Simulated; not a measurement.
How far is this ZrC4 from the hull?

Level of theory: DFT PBE, scalar-relativistic, plane waves, PAW. Settings: cutoff 420 eV, Γ-centred meshes spaced at most about 0.3 Å⁻¹, and about 0.25 Å⁻¹ or finer for metals (2π included), Gaussian smearing. No spin polarisation.

Formation energies are uncorrected and refer to the elements' standard structures at the same level.

Temperature and zero-point effects are left out. The reference form of C is held partly by dispersion forces, which this level lacks.

The competitors are the elements and 2 reference phases of this chemical system (from databases or known types: Zr10C9, ZrC), relaxed at the same level; other known phases may be missing.

The candidate was reached from: HoAu4 type (I4/m).

```cif
data_structure
_symmetry_space_group_name_H-M 'I4/m'
_symmetry_Int_Tables_number 87
_cell_length_a 5.3907
_cell_length_b 5.3907
_cell_length_c 3.3724
_cell_angle_alpha 90.000
_cell_angle_beta 90.000
_cell_angle_gamma 90.000
_cell_volume 98.00
loop_
_atom_site_label
_atom_site_type_symbol
_atom_site_symmetry_multiplicity
_atom_site_Wyckoff_symbol
_atom_site_fract_x
_atom_site_fract_y
_atom_site_fract_z
_atom_site_occupancy
Zr1 Zr 2 a 0.00000 0.00000 0.00000 1
C1 C 8 h 0.10993 0.57841 0.00000 1
```

The lowest competing mixture at this composition:

```tsv
phase	space group	source	share of atoms	ΔE_f (eV/atom)
C	-	element	0.6000	-0.0002
ZrC	Fm-3m (No. 225)	textbook type	0.4000	-0.858
```

The lowest database cell of C (-0.0002) lies slightly below the reference, hence the non-zero entry.

Question: What are the hull's energy here, the candidate's formation energy and its margin?

Answer: The hull lies at -0.343 eV/atom, the weighted sum of the last column. The candidate has 1.651 eV/atom, which is 1.99 eV/atom above it. The candidate matches no cell in the subsets of the Crystallography Open Database and the Materials Project at hand. A phase this far over the hull is unlikely to be made. It holds C–C pairs (shortest 1.46 Å).
